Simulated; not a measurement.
MoN4Si2:
```xyz
7
Lattice="2.8877 0.0000 0.0000 -1.4438 2.5008 0.0000 0.0000 0.0000 40.0000" Properties=species:S:1:pos:R:3 pbc="T T F"
N      0.0000     1.6672    16.5283
Si     1.4438     0.8336    17.0242
N      1.4438     0.8336    18.7573
Mo     0.0000     0.0000    20.0000
N      1.4438     0.8336    21.2427
Si     1.4438     0.8336    22.9758
N      0.0000     1.6672    23.4717
```
Free-standing layer in the xy plane with vacuum along z and no interaction between images.

Relaxed with r²SCAN+D4.

**Question.** All from r²SCAN+D4 in a plane-wave PAW code, unless another level is named. Give the hole effective mass with spin–orbit coupling, in the valley at Γ.

**Answer.** 1.4 mₑ.

**Question.** Give the HSE06 ionisation potential.

**Answer.** 5.86 eV.

**Question.** Predict the band gap.

**Answer.** 1.90 eV (indirect).

**Question.** And the electron effective mass with spin–orbit coupling, in the valley at K?

**Answer.** band 1: 0.39 mₑ; band 2: 0.43 mₑ.

**Question.** Next, the electron affinity (Kohn–Sham)?

**Answer.** 3.53 eV.

Space group P-6m2 (MA2Z4 (prismatic core, outer Z over the empty site)-type). The layer was typed in or built on a layer type; whether it exists free-standing was not checked. Symmetry was held in the r²SCAN+D4 relaxation; its stability against distortions is not shown here. No spin polarisation was allowed. Scalar-relativistic: spin–orbit coupling is off unless named, which matters more the heavier the elements.

Potentials: the later of the program's two PAW sets.
